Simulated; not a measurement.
Input:

Input:
```yaml
crystal:
  lattice:
    - [3.6807193359, 0.0, 0.0]
    - [-1.840359668, 3.1875964491, 0.0]
    - [0.0, 0.0, 6.6616408502]
  atoms:
    - { symbol: Ti, position: [0.0, 0.0, 0.978634911] }
    - { symbol: Te, position: [0.6666666667, 0.3333333333, 0.2509953122] }
    - { symbol: Se, position: [0.3333333333, 0.6666666667, 0.7703797768] }
kpoints:
  mp_grid: { grid: [13, 13, 6] }
  band_path:
    path:
      - [[0.0, 0.0, 0.0], [0.5, 0.0, 0.0], [0.3333333333, 0.3333333333, 0.0], [0.0, 0.0, 0.0], [0.0, 0.0, 0.5], [0.5, 0.0, 0.5], [0.3333333333, 0.3333333333, 0.5], [0.0, 0.0, 0.5]]  # Γ-M-K-Γ-A-L-H-A
      - [[0.5, 0.0, 0.5], [0.5, 0.0, 0.0]]  # L-M
      - [[0.3333333333, 0.3333333333, 0.5], [0.3333333333, 0.3333333333, 0.0]]  # H-K
    npoints: 12
hamiltonian:
  xc: r2scan
  pseudopotentials: { kind: paw }
scf:
  n_extra_bands: 8
  convergence: { dr2_threshold: 0.0000000001 }
  occupations: { method: gaussian, width: 0.05 }
checkpoint: { write: metal.run }
output:
  forces: true
  stress: true
  eigenvalues: true
  cutoff_correction: 700 eV
  dos:
    e_range: [-15.0, 12.0]
    de: 0.05
    nscf_kmesh: { grid: [19, 19, 10] }
    projected: { site_lists: { cell: [Se, Te, Ti] } }
```

Output (shortened):

```
Pseudopotential: Ti, paw, valence charge 12
Pseudopotential: Te, paw, valence charge 16
Pseudopotential: Se, paw, valence charge 16
Functional definition: r2SCAN
Crystal: 3 atoms, lattice volume = 78.159 Å³
Basis set: ecut = 500 eV, 2005 PW (Γ), exchange–correlation on 108×108×200 points (64 copies of the dense FFT grid, shifted against one another)
Bands: 30, of which v1, the nominal top of the filled ones, is band 22 counted from 1 (21 counted from 0)
Symmetry: 6 space group operations
Space group: P3m1 (ITA 156), of the structure as read, at distance tolerance 4.3e-5 Å
k-points: 112 of 1014 (time reversal used)
SCF iter   1: F=—  HF=-14980.581164 eV  |F-HF|=—  |Δ(HF+E_count)|=         —  Δρ=2.14e-2  dr2=7.37e-1  dr2_τ=2.81e-2  ethr=1.77e-3  ⟨swp⟩=6.0  Hψ=15156  notcnv=0  defer=22
preconditioner: auto → LDOS
SCF iter   2: F=—  HF=-14980.762480 eV  |F-HF|=—  |Δ(HF+E_count)|=   1.81e-1  Δρ=3.59e-2  dr2=2.20e0  dr2_τ=8.21e-2  ethr=1.67e-3  ⟨swp⟩=3.6  Hψ=6794  notcnv=0  defer=343  recentre
SCF iter   3: F=—  HF=-14980.556780 eV  |F-HF|=—  |Δ(HF+E_count)|=   2.06e-1  Δρ=5.67e-3  dr2=5.88e-2  dr2_τ=3.60e-4  ethr=1.67e-3  ⟨swp⟩=2.7  Hψ=4335  notcnv=0  defer=343
SCF iter   4: F=—  HF=-14980.552247 eV  |F-HF|=—  |Δ(HF+E_count)|=   4.53e-3  Δρ=6.83e-4  dr2=3.74e-4  dr2_τ=2.33e-5  ethr=1.34e-4  ⟨swp⟩=2.0  Hψ=4258  notcnv=0  defer=341
SCF iter   5: F=—  HF=-14980.552335 eV  |F-HF|=—  |Δ(HF+E_count)|=   8.79e-5  Δρ=6.14e-4  dr2=5.85e-4  dr2_τ=1.18e-5  ethr=8.51e-7  ⟨swp⟩=2.1  Hψ=4638  notcnv=0  defer=341
SCF iter   6: F=—  HF=-14980.552275 eV  |F-HF|=—  |Δ(HF+E_count)|=   5.95e-5  Δρ=1.06e-4  dr2=1.15e-5  dr2_τ=3.74e-7  ethr=8.51e-7  ⟨swp⟩=1.8  Hψ=3273  notcnv=0  defer=341
SCF iter   7: F=—  HF=-14980.552272 eV  |F-HF|=—  |Δ(HF+E_count)|=   3.61e-6  Δρ=3.07e-5  dr2=1.03e-6  dr2_τ=2.56e-8  ethr=2.61e-8  ⟨swp⟩=2.0  Hψ=3476  notcnv=0  defer=341
SCF iter   8: F=—  HF=-14980.552276 eV  |F-HF|=—  |Δ(HF+E_count)|=   4.39e-6  Δρ=2.94e-6  dr2=3.12e-9  dr2_τ=2.60e-10  ethr=2.35e-9  ⟨swp⟩=1.5  Hψ=3306  notcnv=0  defer=341
SCF iter  11: F=-14980.552276 eV  HF=-14980.552276 eV  |F-HF|=1.82e-12  |Δ(HF+E_count)|=  1.82e-12  Δρ=6.01e-8  dr2=2.49e-12  dr2_τ=7.16e-14  ethr=1.00e-12  ⟨swp⟩=9.2  Hψ=14497  notcnv=0
SCF 1 converged in 11 iterations: F = -14980.552276 eV  dr2 = 2.49e-12
NSCF: frozen V_eff on 111 k-points
NSCF: frozen V_eff on 360 k-points
SCF converged after 11 iterations
Free energy (F): -14980.552276 eV
Harris-Foulkes:  -14980.552276 eV  (|F-HF|=1.82e-12)
Internal energy: -14980.550718 eV  (E = F + TS)
E sigma→0 (E₀):  -14980.551497 eV
Entropy (-TS):   -0.001558 eV (-0.519 meV/atom)
Estimated correction to a cutoff of 700 eV: -0.003330 eV
Fermi energy:    9.016178 eV
--- Per-component energies (eV) ---
  E_band       = -879.843024
  E_kinetic    = 571.132057
  E_local      = -5135.351634  (includes V_loc(G=0)·N_el)
  E_nonlocal   = -899.180957
  E_hartree    = 2638.485365
  E_xc         = -307.271374
  E_vxc        = -351.137082  (∫ρ·V_xc dr)
  E_paw        = -7667.454124  (= ΣΔE_a)
  E_vpaw       = -363.337689  (= ΣTr[D̂ρ^β])
  E_aug_tail   = -0.000159  (compensation charges beyond the density's cutoff)
  E_vtau       = 21.061653  (kinetic-family band-sum trace: ∫τ·v_τ [+ j·A + Jᵃ·Aᵃ] dr)
  E_ewald      = -4179.176520
  E_core_change = -1.733372  (= ΣΔE_core)
  E_smearing   = -0.001558  (= −TS)
  E_closure    =  0.000000  (closes the sum)
  Σ components = -14980.552276   (vs F -14980.552276, Δ=0.00e0)
  [band-id]    e_kinetic+e_local+e_nonlocal+2·e_hartree+e_vxc+e_vpaw+e_augmentation_tail+e_vtau = -879.843082   (vs E_band -879.843024, Δ=-5.81e-5)
--- Forces (eV/Å), atoms counted from 1 ---
  atom   1  Ti     0.00000000     0.00000000    -0.00116254
  atom   2  Te     0.00000000     0.00000000     0.00211161
  atom   3  Se     0.00000000     0.00000000    -0.00091317
  max |Σ_I F_I| component: 3.59e-5 eV/Å
--- Stress (GPa, compression-positive) ---
        0.003589       0.000000       0.000000
        0.000000       0.003589       0.000000
        0.000000       0.000000       0.007866
  P = ⅓ Tr σ = 0.0050 GPa (0.050 kbar)
--- Band table (eV; the first three rows and the last of 112) ---
  k-point 0: bands = ["-51.2616", "-39.4283", "-39.4283", "-39.4196", "-39.4196", "-39.4195", "-28.4083", "-28.4083", "-28.3524", "-28.3524", "-28.3293", "-26.4336", "-26.4336", "-26.4054", "-5.1907", "-3.1174", "3.6913", "6.2911", "6.2911", "8.2622", …
  k-point 1: bands = ["-51.2616", "-39.4283", "-39.4283", "-39.4196", "-39.4196", "-39.4195", "-28.4083", "-28.4083", "-28.3524", "-28.3524", "-28.3293", "-26.4336", "-26.4336", "-26.4054", "-5.1714", "-3.1649", "3.8923", "6.2956", "6.2956", "7.8080", …
  k-point 2: bands = ["-51.2616", "-39.4283", "-39.4283", "-39.4196", "-39.4196", "-39.4195", "-28.4083", "-28.4083", "-28.3524", "-28.3524", "-28.3293", "-26.4336", "-26.4336", "-26.4054", "-5.1308", "-3.2603", "4.4101", "6.3045", "6.3045", "6.9262", …
  k-point 111: bands = ["-51.2570", "-39.4281", "-39.4275", "-39.4194", "-39.4193", "-39.4188", "-28.4029", "-28.3981", "-28.3588", "-28.3564", "-28.3220", "-26.4810", "-26.4711", "-26.3819", "-4.1599", "-1.6676", "4.4142", "4.6041", "5.0102", "5.7519", …
```

Cost: about 148 core-seconds (a rough figure) on shared cores.

The first step of the workflow began from a Materials Project structure, measured or hypothetical; the Crystallography Open Database copy checked does not list it. Whether it is the stable phase at ambient conditions was not checked. The r²SCAN relaxation kept the symmetry of its start; whether a distortion lowers the energy is not shown. The run is not spin-polarised. A crystal of weakly bound layers computed without a dispersion correction: the cell and the soft elastic constants depend strongly on that. Spin–orbit coupling is left out wherever it is not named.

Potentials: the later of the program's two PAW sets.

The program is a plane-wave DFT code.
